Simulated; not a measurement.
**How the vibrations of Ru change with volume**

All numbers below come from an electronic-structure code, DFT LDA, scalar-relativistic, plane waves, PAW. Settings: 420 eV plane-wave cutoff, Γ-centred 18×18×10 mesh, Fermi-Dirac smearing of 0.15 eV. No spin polarisation. Phonons by linear response, acoustic sum rule imposed.

Equilibrium structure at this level:
Space group P6_3/mmc (No. 194). a = 2.676 Å, b = 2.676 Å, c = 4.226 Å, α = 90.00°, β = 90.00°, γ = 120.00°
```csv
atom,site,symmetry,x,y,z
Ru,2c,-6m2,0.3333,0.6667,0.2500
```

In a metal, frequencies depend on the k mesh and the smearing, soft modes most.

Cells at 0.98 and 1.02 times the equilibrium volume were relaxed in shape and atoms as far as symmetry leaves them free; γ = −d ln ν / d ln V, modes matched by rank.

Problem. Give the optical frequencies at Γ (cm⁻¹) at the three volumes and the mode Grüneisen parameters.

Solution.
| 0.98 V | V | 1.02 V | γ | degeneracy |
| --- | --- | --- | --- | --- |
| 210 | 204 | 198 | 1.48 | 2 |
| 284 | 269 | 254 | 2.77 | 1 |

Problem. What pressures hold the two strained cells, and what bulk modulus follows?

Solution. 7.70 GPa at 0.98 V and -6.87 GPa at 1.02 V, so B = −dP/d ln V ≈ 364 GPa.

Cost: 6 runs of about 4.1 core-minutes in all, on Arm Neoverse V2 (shared hosts).